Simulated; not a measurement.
Polymorphs of HfO2, each relaxed with r²SCAN in a plane-wave PAW code:

A: fluorite (Fm-3m)
a = b = c = 5.059 Å, α = β = γ = 90.00°

```tsv
atom	site	symmetry	x	y	z
Hf	4a	m-3m	0.0000	0.0000	0.0000
O	8c	-43m	0.2500	0.2500	0.2500
```

B: rutile (P4_2/mnm)
a = b = 4.8385 Å, c = 3.2205 Å, α = β = γ = 90.00°

| atom | site | symmetry | x | y | z |
|---|---|---|---|---|---|
| Hf | 2a | m.mm | 0.0000 | 0.0000 | 0.0000 |
| O | 4f | m.2m | 0.3051 | 0.3051 | 0.0000 |

C: Pca2_1
a = 5.2472 Å, b = 5.0308 Å, c = 5.0598 Å, α = β = γ = 90.00°

| atom | site | symmetry | x | y | z |
|---|---|---|---|---|---|
| Hf | 4a | 1 | 0.0325 | 0.2670 | 0.2411 |
| O | 4a | 1 | 0.3671 | 0.0700 | 0.3808 |
| O | 4a | 1 | 0.2321 | 0.5389 | 0.4911 |

Task: Rank these by energy per atom at 0 K (lowest first), as r²SCAN gives it.

Result: C (+0 meV/atom), B (+21 meV/atom), A (+61 meV/atom)

Task: Give each one's gap.

Result: A 4.30 eV; B 4.53 eV; C 4.94 eV.

None of the three is the usual ambient phase, which is monoclinic (P2_1/c). Unstable at this level: A. All cells were relaxed under the symmetry of their starts (and spin orders); stability against distortions was not tested throughout. Rows with no word on spin ran without spin polarisation. Scalar-relativistic: spin–orbit coupling is off unless named, which matters more the heavier the elements.

Energies hold the estimated change up to a 700 eV cutoff; steps of a few meV lie near the error of the meshes.

Potentials: the earlier of the program's two PAW sets.
